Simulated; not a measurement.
# CsC, a known structure type with other elements, at an estimated volume

```yaml
crystal:
  lattice:
    - [-2.60177, 3.97517, 3.34511]
    - [5.20354, 0.00000, 0.00000]
    - [2.60177, 3.97517, -3.34511]
  atoms:
    - { symbol: Cs, position: [0.24460, 0.00000, 0.24460] }
    - { symbol: Cs, position: [0.75540, 0.00000, 0.75540] }
    - { symbol: C, position: [0.38860, 0.38860, 0.61140] }
    - { symbol: C, position: [0.61140, 0.61140, 0.38860] }
```

Level: r2SCAN, no spin polarisation; 500 eV; 6×6×6 Γ-centred mesh; fermi-dirac occupations (width 0.1 eV); the program, fixed geometry.

Question: Where is the largest force?

Answer: The largest is on C3 (and as large on other atoms): 9.13 eV/Å, components (0.00, 0.00, 9.13). It makes 0° with the line to a nearest neighbour, C4 at 1.49 Å, pointing towards it.

Question: Is there a gap, and of what kind?

Answer: The gap is 2.84 eV, indirect (the least direct gap found is 3.05 eV). A semilocal functional usually gives too small a gap.

Question: What is the formation energy?

Answer: 0.52 eV an atom against the elements' usual phases (free molecules for gases, crystals otherwise, with no correction for O₂ or N₂), so at this geometry it isn't bound against them. Relaxing would lower it.

Question: What does the stress say?

Answer: The pressure is -4.2 GPa (compression positive), so with the atoms held at these fractions the cell would first shrink; the forces are large, so a full relaxation may end otherwise. The principal stresses -14.9, 0.8, 1.4 GPa differ, so its shape would change too.

Question: Describe some of the short contacts.

Answer: C–C at 1.49 Å: least valence density 1.75 e/Å³ and ELF 0.88 there, a shared, covalent-like contact. Cs–C at 3.25 Å: least valence density 0.10 e/Å³ and ELF 0.08 there, a closed-shell (ionic or weak) contact. These are pseudo-fields; inside the PAW spheres they differ from the all-electron ones.

Origin: a known structure type with other elements, at an estimated volume, so it need not be a known compound. Caveats: atoms or cell far from equilibrium.

Timing: the run behind this (4 atoms in its input) took 76 s of wall time on one thread of Intel Xeon Platinum 8375C (Ice Lake). Command: `dft run input.yaml --threads 1 --pin off --max-ram 2560MiB --backend cpu --events-out ev --progress --plain --runs-dir out`. The host was shared with other jobs. The program was a development build.
